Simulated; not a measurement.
The relaxed structure here is a generated cell of Ag: the first start was made by placing the elements on the sites of a structure type, and the end was not matched to a known phase here, so it may be hypothetical. Known forms of Ag include space group No. 225.

A relaxed structure of Ag. The numbers are results of r2SCAN (plane waves to 500 eV, PAW, scalar-relativistic), not measurements.

```xyz
2
Lattice="2.9032 0.0000 0.0000 -1.4516 2.5142 0.0000 0.0000 0.0000 4.7499" Properties=species:S:1:pos:R:3 pbc="T T T"
Ag     0.0000     1.6762     3.5624
Ag     1.4516     0.8381     1.1875
```

Q: Determine the symmetry and give the standard cell with its independent sites.

A: Space group P6₃/mmc (No. 194); a = b = 2.9032 Å, c = 4.7499 Å, α = β = 90.00°, γ = 120.00°

| atom | site | symmetry | x | y | z |
|---|---|---|---|---|---|
| Ag | 2d | -6m2 | 0.6667 | 0.3333 | 0.2500 |

This is the hcp (Mg type).

Q: Give the shortest distances between elements (the closest pairs, up to four, under 3.6 Å).

A: Ag–Ag 2.90 Å.

| Quantity | Result |
|---|---|
| Volume per atom | 17.34 Å³ |
| Band gap | no gap (metallic) |
| Density of states at the Fermi level | about 0.36 states/eV/atom (0.05 eV Fermi–Dirac broadening, 18×18×10 k-mesh) |

No spin polarisation in the result.

The run could not lose the symmetry of its start: the end is stationary, and may be a saddle point rather than a minimum.

It was reached from a disturbed copy of a Im-3m (No. 229) cell (bcc (W type)), against which it lies -0.03 eV/atom.
